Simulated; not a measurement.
This cell of La2SeO2 (space group P-3m1) is off equilibrium:

```
CELL_PARAMETERS angstrom
      4.09304     0.00000     0.00000
     -2.04652     3.54468     0.00000
      0.00000     0.00000     6.59774
ATOMIC_POSITIONS crystal
  La 0.66667 0.33333 0.71153
  La 0.33333 0.66667 0.28847
  Se 0.00000 0.00000 0.00000
  O  0.66667 0.33333 0.37636
  O  0.33333 0.66667 0.62364
```

Calculation: r2SCAN (plane waves to 500 eV, PAW, scalar-relativistic). k mesh 9×9×5 (Γ-centred), Fermi-Dirac smearing 0.05 eV. The energy includes the smearing's −TS. Stress and pressure are positive under compression. As the atoms are clamped, bonds stretch with the cell, which overstates energies and stresses. La2SeO2 is run without spin polarisation. La2SeO2 was relaxed with its symmetry unable to fall.

Give the stress tensor in GPa and the pressure.


```
    8.0      0.0      0.0
    0.0      8.0      0.0
    0.0      0.0     19.2
```
The pressure, a third of the trace, is 11.8 GPa.

It is the relaxed cell deformed to V/V₀ = 0.920, (c/a)/(c/a)₀ = 0.920, c along z, fractional positions held. What is its energy relative to the relaxed cell?

90.9 meV/atom.

(Under strain, the slope of the energy per volume gives the stress and its curvature an elastic modulus.)
